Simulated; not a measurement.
MoSi2-type AcTl2

The computed numbers are results of PBE, scalar-relativistic (no spin polarisation) in a plane-wave PAW code at 600 eV, Γ-centred 12×12×12 mesh, 0.05 eV Gaussian smearing; PAW files: the program's generated set soft_2.

```cif
data_structure
_symmetry_space_group_name_H-M 'I4/mmm'
_symmetry_Int_Tables_number 139
_cell_length_a 3.9990
_cell_length_b 3.9990
_cell_length_c 12.4125
_cell_angle_alpha 90.000
_cell_angle_beta 90.000
_cell_angle_gamma 90.000
_cell_volume 198.50
loop_
_atom_site_label
_atom_site_type_symbol
_atom_site_symmetry_multiplicity
_atom_site_Wyckoff_symbol
_atom_site_fract_x
_atom_site_fract_y
_atom_site_fract_z
_atom_site_occupancy
Ac1 Ac 2 a 0.00000 0.00000 0.00000 1
Tl1 Tl 4 e 0.00000 0.00000 0.32005 1
```

This is a trial structure made by placing the elements on a prototype's sites, so it needn't be the stable form.

The cell above was scaled in volume, and shape and atoms were relaxed at each volume within its symmetry. Energies are counted from the cell above.

The cell is relaxed to zero pressure at this level.

```tsv
V (Å³/atom)	ΔE (meV/atom)	P (GPa)
31.26	12.2	2.3
31.76	6.2	1.6
32.42	1.5	0.8
33.08	0.0	0.0
33.74	1.5	-0.7
34.41	5.6	-1.3
35.40	16.0	-2.0
36.39	30.7	-2.7
```

Q: What do the points give for the equilibrium volume, the bulk modulus and its pressure derivative (third-order Birch–Murnaghan)?

A: V0 = 33.06 Å³/atom, B0 = 36 GPa, B0′ = 5.0.

B0·V0 = 35.6 GPa × 33.06 Å³ = 7.35 eV/atom sets the scale: near the minimum ΔE ≈ ½ B0 V0 x², with x = V/V0 − 1, and a pressure of 0.4 GPa squeezes the volume by about 1 %. At the ends of the curve: x = −5.4 % predicts 10.9 meV/atom and the run gives 12.2; x = +10.1 % predicts 37.2 meV/atom and the run gives 30.7. Compression costs more and expansion less than the parabola says, since the crystal stiffens as it shrinks; B0′ measures that.

Scalar-relativistic only: spin–orbit splittings of the heavy atoms' levels are missing. The run is a metal.

Wall times with 3 atoms in the input, where recorded: PBE fixed-volume relaxation (7 runs), 89 s to 4.2 min each; PBE single point, 4.1 min. They ran on 2 threads (processor not recorded). This isn't a like-for-like benchmark. The program was a development build.
